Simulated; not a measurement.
From the elastic tensor of Ti2C to moduli and sound speeds

Method: DFT PBE, scalar-relativistic, plane waves, PAW. Plane waves to 420 eV; Γ-centred k mesh 6×6×6; Gaussian smearing of 0.10 eV. No spin polarisation.

Space group Fd-3m (No. 227), cubic, a = 8.636 Å. Around Ti lie 3 C at 2.11 Å and 12 Ti at 2.90–3.21 Å; around C lie 6 Ti at 2.11 Å.

The cell was found from a proposed guess, not taken from experiment. In a metal, frequencies and elastic constants depend on the k mesh and the smearing, soft modes and shear constants most.

Relaxed-ion constants (GPa, on the Cartesian axes of the calculation):
C11 = 203.4, C12 = 109.0, C13 = 109.0, C22 = 203.4, C23 = 109.0, C33 = 203.4, C44 = 114.7, C55 = 114.7, C66 = 114.7 GPa; the others vanish.

Density 4.445 g/cm³; 12 atoms in 160.99 Å³.

With S = C⁻¹: B_V = (C11+C22+C33+2(C12+C13+C23))/9, G_V = (C11+C22+C33−C12−C13−C23+3(C44+C55+C66))/15, 1/B_R = S11+S22+S33+2(S12+S13+S23), 15/G_R = 4(S11+S22+S33−S12−S13−S23)+3(S44+S55+S66); Hill is their mean. Then v_l = √((B+4G/3)/ρ), v_t = √(G/ρ), v_m = [(2/v_t³+1/v_l³)/3]^(−1/3) and Θ = (ħ/k_B)·v_m·(6π²n/V)^(1/3) for n atoms in the volume V; E = 9BG/(3B+G), ν = (3B−2G)/(2(3B+G)) and A^U = 5G_V/G_R + B_V/B_R − 6.

- Bulk modulus, Voigt / Reuss / Hill: 140.5 / 140.5 / 140.5 GPa
- Shear modulus, Voigt / Reuss / Hill: 87.7 / 73.0 / 80.3 GPa
- Young's modulus: 202 GPa
- Poisson ratio: 0.260
- Universal anisotropy index: 1.01
- Longitudinal and transverse sound speeds: 7463 and 4251 m/s
- Debye temperature from the mean sound speed: 592 K

Run time: the PBE elastic-constant run behind this (12 atoms in its input) took 19 min of wall time on one thread of AMD EPYC (Zen 3), with a peak memory of 0.78 GiB. Launch command: `dft run input.yaml --threads 1 --pin off --max-ram 2560MiB --backend cpu --events-out ev --progress --plain --runs-dir out`. The host was shared with other jobs. The program was a development build.
